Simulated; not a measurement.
Property card for Te2Ru

Te$_{2}$Ru:
```xyz
6
Lattice="5.3337 0.0000 0.0000 0.0000 6.4410 0.0000 0.0000 0.0000 4.0392" Properties=species:S:1:pos:R:3 pbc="T T T"
Te     1.1714     2.3645     0.0000
Te     4.1623     4.0765     0.0000
Te     3.8383     0.8560     2.0196
Te     1.4954     5.5850     2.0196
Ru     0.0000     0.0000     0.0000
Ru     2.6669     3.2205     2.0196
```

Space group Pnnm (No. 58); conventional cell a = 5.334 Å, b = 6.441 Å, c = 4.039 Å, α = β = γ = 90.00°.

Method: DFT-r²SCAN with PAW potentials. Structure relaxed to zero pressure with the same functional. Other levels are named where they apply.

### Cell and energy

```
Item                                                           Value
-----------------------------------------------------  -------------
Volume per atom                                             23.13 Å³
Density                                                   8.53 g/cm³
Formation energy from the elements (no fitted shifts)  -0.40 eV/atom
```

### Electronic structure

```
Item                                                                                                                                        Result
----------------------------------------  --------------------------------------------------------------------------------------------------------
Band gap                                                                                                                        0.52 eV (indirect)
Valence-band maximum                      on the Γ–X line, 71 % of the way from Γ (k = 0.354, 0.000, 0.000 in fractions of the reciprocal vectors)
Conduction-band minimum                                                      at T (k = 0.000, 0.500, 0.500 in fractions of the reciprocal vectors)
Smallest direct gap on the standard path                                                                                                   1.26 eV
Hole effective mass                                                                                         0.30, 0.34, 0.76 mₑ (principal values)
```

### Mechanics

```
Property                               Result
----------------------------------  ---------
Bulk modulus (Birch–Murnaghan fit)  1140 kbar
Pressure derivative B′                    5.0
```

### Charges

```
Quantity                     Result
-------------  --------------------
Bader charges  Te +0.03, Ru -0.05 e
```

The first step of the workflow began from a Materials Project structure, measured or hypothetical; the Crystallography Open Database files this formula in space group No. 58, but the cells were not matched. Whether it is the stable phase at ambient conditions was not checked. The cell was relaxed with r²SCAN under the symmetry of its start; its stability against distortions is not shown here. The run is not spin-polarised. The references are the lowest solids computed at this level, not always the standard phases. Scalar-relativistic: spin–orbit coupling is off unless named, which matters more the heavier the elements.

Potentials: the later of the program's two PAW sets.
